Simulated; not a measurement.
## CsCaF₃ single point

Input file of the program:

```yaml
crystal:
  lattice:
    - [4.513504, 0.0, 0.0]
    - [0.0, 4.513504, 0.0]
    - [0.0, 0.0, 4.513504]
  atoms:
    - { symbol: F, position: [0.0, 0.5, 0.5] }
    - { symbol: F, position: [0.5, 0.0, 0.5] }
    - { symbol: F, position: [0.5, 0.5, 0.0] }
    - { symbol: Cs, position: [0.0, 0.0, 0.0] }
    - { symbol: Ca, position: [0.5, 0.5, 0.5] }
  symmetry: { tolerance: 0.0003 }
kpoints:
  mp_grid: { grid: [6, 6, 6], shift: [0, 0, 0] }
  band_path:
    path:
      - [0.0, 0.0, 0.0]
      - [0.0, 0.5, 0.0]
      - [0.5, 0.5, 0.0]
      - [0.0, 0.0, 0.0]
      - [0.5, 0.5, 0.5]
      - [0.0, 0.5, 0.0]
      - [0.5, 0.5, 0.5]
      - [0.5, 0.5, 0.0]
    npoints: 20
magnetization:
  spin_polarized: false
scf:
  occupations: { method: fermi_dirac, width: 0.0114 }
  lower_state_search: "off"
  max_iter: 200
hamiltonian:
  pseudopotentials: { kind: paw }
  xc: r2scan
basis:
  ecutwfc: 500
  fft_grid_basis: typed
output:
  forces: true
  stress: true
  eigenvalues: true
  bader: true
  populations: true
  elf: true
  write_potential: true
  volumetric_format: npy
  dos:
    e_range: [-12, 8]
    de: 0.05
    projected: { site_lists: { Ca: [Ca], Cs: [Cs], F: [F] } }
  write_density: true
checkpoint:
  read: saved_state
```

Run as

```sh
dft run input.yaml --threads 1 --pin off --max-ram 2560MiB --backend cpu --events-out ev --progress --plain --runs-dir out
```

The run starts from an earlier solution of this cell. 

Excerpt of what it printed:

```
Pseudopotentials: kind: paw
Pseudopotential: F, paw, valence charge 7, recommended cutoff 500 eV (meta_gga), F.paw
Pseudopotential: Cs, paw, valence charge 9, recommended cutoff 500 eV (meta_gga), Cs.paw
Pseudopotential: Ca, paw, valence charge 10, recommended cutoff 500 eV (meta_gga), Ca.paw
Functional definition: r2SCAN
  exchange = r2scan_x(k0 = k0, k1 = k1, a1 = a1)
  correlation = r2scan_c
Crystal: 5 atoms, lattice volume = 91.948 Å³
Basis set: ecut = 500 eV, 2325 PW (Γ), exchange–correlation on 144×144×144 points (64 copies of the dense FFT grid, shifted against one another)
Bands: 25, of which v1, the nominal top of the filled ones, is band 20 counted from 1 (19 counted from 0)
Symmetry: 48 space group operations
Space group: Pm-3m (ITA 221), of the structure as read, at distance tolerance 1.4e-3 Å
k-points: 20 of 216
Initial density: read from a saved state, or passed on in memory by an earlier SCF of this step, an earlier step, the calling program or the single point that the run made first
Functional: x = r2scan, c = r2scan; τ floored in thin density (d = 2e-4 eV/Å³)
SCF iter   1: F=-9946.8658 eV  Δρ=7.86e-4  dr2=1.91e-4  dr2_τ=1.79e-3
SCF iter   2: F=-9946.8659 eV  Δρ=4.03e-4  dr2=7.04e-5  dr2_τ=4.53e-5
SCF iter   3: F=-9946.8659 eV  Δρ=1.83e-4  dr2=1.92e-5  dr2_τ=8.05e-6
SCF iter   4: F=-9946.8659 eV  Δρ=5.77e-5  dr2=2.02e-6  dr2_τ=2.63e-7
SCF iter   5: F=-9946.8659 eV  Δρ=6.30e-6  dr2=2.83e-8  dr2_τ=7.49e-9
Free energy (F): -9946.8659 eV
Harris-Foulkes:  -9946.8659 eV  (|F-HF|=1.83e-8)
Internal energy: -9946.8659 eV  (E = F + TS)
E sigma→0 (E₀):  -9946.8659 eV
Fermi energy:    6.2043 eV
--- Per-component energies (eV) ---
  E_band       = -282.5302
  E_kinetic    = 1048.8734
  E_local      = -2879.7231  (includes V_loc(G=0)·N_el)
  E_nonlocal   = 310.4412
  E_hartree    = 1084.1157
  E_xc         = -540.9461
  E_vxc        = -686.1341  (∫ρ·V_xc dr)
  E_paw        = -6565.8722  (= ΣΔE_a)
  E_vpaw       = -288.7855  (= ΣTr[D̂ρ^β])
  E_aug_tail   = 0.0031  (compensation charges beyond the density's cutoff)
  E_vtau       = 44.5600  (kinetic-family band-sum trace: ∫τ·v_τ [+ j·A + Jᵃ·Aᵃ] dr)
  E_ewald      = -2403.4930
  E_core_change = -0.2650  (= ΣΔE_core)
  E_smearing   =  0.0000  (= −TS)
--- Stress (GPa, compression-positive) ---
        0.1282       0.0000       0.0000
        0.0000       0.1282       0.0000
        0.0000       0.0000       0.1282
  P = ⅓ Tr σ = 0.1282 GPa (1.282 kbar)
--- Löwdin populations: 5 sites ---
  site symbol       q [e]
     0      F      7.7916
     1      F      7.7916
     2      F      7.7916
     3     Cs      8.1003
     4     Ca      8.2406
  spilling = 0.0071 (of n_electrons = 40.0000)
--- Bader charges: 5 sites ---
  site symbol  charge [e]  shift [e]
     0      F     -0.8576     0.0002
     1      F     -0.8576     0.0002
     2      F     -0.8576     0.0002
     3     Cs      0.9047     0.0000
     4     Ca      1.6680     0.0007
```

Origin: a known structure type with other elements, at an estimated volume, so it need not be a known compound.

It took 46 s on 1 thread of Arm Neoverse V1 (shared host), peak memory 0.59 GiB, starting from a saved density.
